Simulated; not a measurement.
BaTiO$_{3}$ in space group R3m (No. 160; Ba on 3a, Ti on 3a, O on 9b), the unnamed program at the PBEsol level (PAW), all energies at zero smearing, with the estimated change up to a 700 eV cutoff added, with one set of potentials and settings (totals compare only within such a set). Cell of 5 atoms (1 Ba, 1 Ti, 3 O): -10027.660 eV.

```json
[
 {"element": "Ba", "reference phase": "Im-3m, 1 atoms in the cell", "E (eV/atom)": "-5862.7577"},
 {"element": "Ti", "reference phase": "P6/mmm, 3 atoms in the cell", "E (eV/atom)": "-2473.9163"},
 {"element": "O", "reference phase": "C2/m, 4 atoms in the cell, spin-polarised", "E (eV/atom)": "-558.3609"}
]
```

Formation energy per atom, worked out: (-10027.660 − 1×(-5862.7577) − 1×(-2473.9163) − 3×(-558.3609))/5 = -3.181 eV/atom (-307 kJ per mol of atoms), at 0 K, without zero-point energy or fitted corrections.

This is a known low-temperature phase of the composition, computed here at zero pressure and temperature. The PBEsol relaxation kept the symmetry of its start; its stability against distortions is not shown here. No spin polarisation was allowed. The references are the lowest solids computed at this level, not always the standard phases (solids in place of the gases). Scalar-relativistic: spin–orbit coupling is off unless named, which matters more the heavier the elements.

Potentials: the earlier of the program's two PAW sets. The files were generated under PBE; for other functionals the program regenerates the frozen cores, and for LDA and PBEsol the local potential too.
